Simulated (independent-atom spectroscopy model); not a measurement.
# Photoelectron survey of ReP₃

Material: ReP₃, density 7.478 g/cm³ (from a DFT-relaxed cell). Simulated survey. Each area is atoms × Dirac-Hartree-Slater cross section × dipole angular factor (unpolarised light) × TPP-2M mean free path, with flat transmission and tabulated elemental binding energies, so there are no chemical shifts. The TPP-2M gap parameter is set to 0, which shortens the paths if the solid is an insulator. The tabulated P 2p energy lies about 5 eV above that of elemental phosphorus, near the values of phosphates. Listed are full shells bound by more than 14 eV, with kinetic energy above 150 eV and area above 1 % of the strongest (a doublet is listed only if both partners pass the cuts on binding and kinetic energy, and then whole if its stronger partner passes 1 %); Auger lines and the 2s levels of N, O and F are left out, and shallow levels are bands in real solids.

Input settings:

```yaml
task: "xps"
elements: ["Re", "P"]
counts: [1, 3]
density: 7.478   # g/cm^3
photon_energy: 1253.6   # eV
source_analyser_angle: 54.7   # deg
valence_electrons: 22
tpp_gap_parameter: 0.0   # eV
```

Conditions: photon energy 1253.6 eV, 54.7° between source and analyser.

| binding energy (eV) | assignment | relative intensity |
| --- | --- | --- |
| 16.2 | P 3s | 4.2 |
| 34.6 | Re 5p3/2 | 9.8 |
| 40.5 | Re 4f7/2 | 89.3 |
| 42.9 | Re 4f5/2 | 70.0 |
| 45.6 | Re 5p1/2 | 4.2 |
| 83.0 | Re 5s | 4.4 |
| 135.3 | P 2p3/2 | 32.8 |
| 136.2 | P 2p1/2 | 16.7 |
| 189.3 | P 2s | 40.2 |
| 260.5 | Re 4d5/2 | 100.0 |
| 273.9 | Re 4d3/2 | 67.5 |
| 446.8 | Re 4p3/2 | 43.4 |
| 518.7 | Re 4p1/2 | 15.1 |
| 625.4 | Re 4s | 12.4 |

Task: How do the shares of the listed intensity compare with the atomic fractions?

Result: Re: 81.6 % of the intensity, 25.0 % of the atoms; P: 18.4 % of the intensity, 75.0 % of the atoms. Subshell cross sections and mean free paths differ from peak to peak.
